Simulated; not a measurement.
SrVHO2:
```
CELL_PARAMETERS angstrom
      3.84470     0.00000     0.00000
      0.00000     3.84470     0.00000
      0.00000     0.00000     3.63248
ATOMIC_POSITIONS crystal
  Sr 0.50000 0.50000 0.50000
  V  0.00000 0.00000 0.00000
  O  0.50000 0.00000 0.00000
  O  0.00000 0.50000 0.00000
  H  0.00000 0.00000 0.50000
```

Relaxed with PBEsol. Special points in fractions of this cell's reciprocal vectors: Γ (0.000, 0.000, 0.000); X (0.000, 0.500, 0.000); M (0.500, 0.500, 0.000); Z (0.000, 0.000, 0.500); R (0.000, 0.500, 0.500); A (0.500, 0.500, 0.500).

Task: List the band energies nearest the Fermi level at these points for the unnamed program at the PBEsol level (PAW).

Result: In eV from the Fermi level; about four levels below and three above (degenerate sets whole), none deeper than 8.9 eV; points with the same levels are listed once.

```csv
k,below,above
Γ,-3.53 -3.53 -0.89 -0.50 -0.50,1.61 2.29 3.03
X,-5.13 -5.12 -5.04 -0.33,1.06 1.28 1.55
M,-6.04 -5.75 -5.75 -3.10,1.29 1.29 1.47
Z,-2.36 -0.89 -0.89 -0.66,0.08 1.65 5.41
R,-4.80 -4.36 -2.91 -1.43,0.05 0.98 1.07
A,-5.46 -5.46 -5.17 -2.96,0.36 1.08 1.08
```

Space group P4/mmm. The start of the workflow was typed in or built on a structure type; neither database checked (COD, Materials Project) lists it. Its standing as an ambient phase is unchecked. Symmetry was held in the PBEsol relaxation; whether a distortion lowers the energy is not shown. The workflow began spin-polarised and lost its moments. No Hubbard U is applied. The levels are those of a non-magnetic metal, whereas the real compound is an antiferromagnetic insulator; a cell with one V can't hold that order. Scalar-relativistic: spin–orbit coupling is off unless named, which matters more the heavier the elements.

Potentials: the later of the program's two PAW sets.
